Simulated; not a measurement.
Ce:
```
CELL_PARAMETERS angstrom
      0.00000     2.29623     2.29623
      2.29623     0.00000     2.29623
      2.29623     2.29623     0.00000
ATOMIC_POSITIONS crystal
  Ce 0.00000 0.00000 0.00000
```

Relaxed with PBE+D3(BJ).

Question: Which orbitals make up the states near the Fermi level in DFT-PBE+D3(BJ) with PAW potentials?

Answer: Within 0.5 eV of the Fermi level: Ce 4f 81 %, Ce 5d 15 %. Projections are on Löwdin-orthogonalised atomic valence shells; empty p or d shells of many metals are not among them.

Question: Tabulate the density of states.

Answer: States/eV per cell of 1 atom, in 0.25 eV bins, energy from the Fermi level.

```csv
E (eV),total,Ce 4f,Ce 5d,Ce 6s
-3.45,0.00,0.00,0.00,0.00
-3.20,0.05,0.00,0.05,0.00
-2.95,0.16,0.00,0.14,0.00
-2.70,0.26,0.01,0.23,0.01
-2.45,0.48,0.02,0.42,0.02
-2.20,0.74,0.05,0.62,0.04
-1.95,1.13,0.10,0.90,0.07
-1.70,1.66,0.19,1.25,0.11
-1.45,2.36,0.38,1.66,0.16
-1.20,1.84,0.41,1.18,0.13
-0.95,1.15,0.33,0.69,0.07
-0.70,1.83,0.76,0.92,0.07
-0.45,2.34,1.19,0.97,0.08
-0.20,1.52,0.89,0.51,0.05
0.05,2.49,1.76,0.52,0.13
0.30,4.92,4.31,0.44,0.10
0.55,12.47,11.81,0.56,0.03
0.80,15.08,13.85,0.99,0.11
1.05,12.80,12.07,0.62,0.06
```

Space group Fm-3m (fcc (Cu type)). Symmetry was held in the PBE+D3(BJ) relaxation. The workflow began spin-polarised and lost its moments. The volume lies over 15 % below that of γ-Ce, the fcc phase at room temperature: without moments, the cell is closer to the collapsed α-Ce, which is also fcc. The 4f shell is in the valence. No Hubbard U is applied. The pairwise dispersion correction was not fitted to metals. Spin–orbit coupling is left out wherever it is not named.

Potentials: the later of the program's two PAW sets.
